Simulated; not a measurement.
Given:

CdO:
```xyz
2
Lattice="0.0000 2.3529 2.3529 2.3529 0.0000 2.3529 2.3529 2.3529 0.0000" Properties=species:S:1:pos:R:3 pbc="T T T"
Cd     0.0000     0.0000     0.0000
O      2.3529     2.3529     2.3529
```

This is the r²SCAN-relaxed structure.

Q: All from DFT-r²SCAN with PAW potentials, unless another level is named. Estimate the bulk modulus (Birch–Murnaghan fit).

A: 149 GPa.

Q: Predict the highest zone-centre frequency (without LO–TO term).

A: 264 cm⁻¹.

Q: And the elastic constants (relaxed ions, GPa)?

A: C11 = 221, C12 = 112, C44 = 52.6.

Space group Fm-3m (rock salt). Symmetry was held in the r²SCAN relaxation; of distortions, only those at the zone centre were tested.

Potentials: the later of the program's two PAW sets.
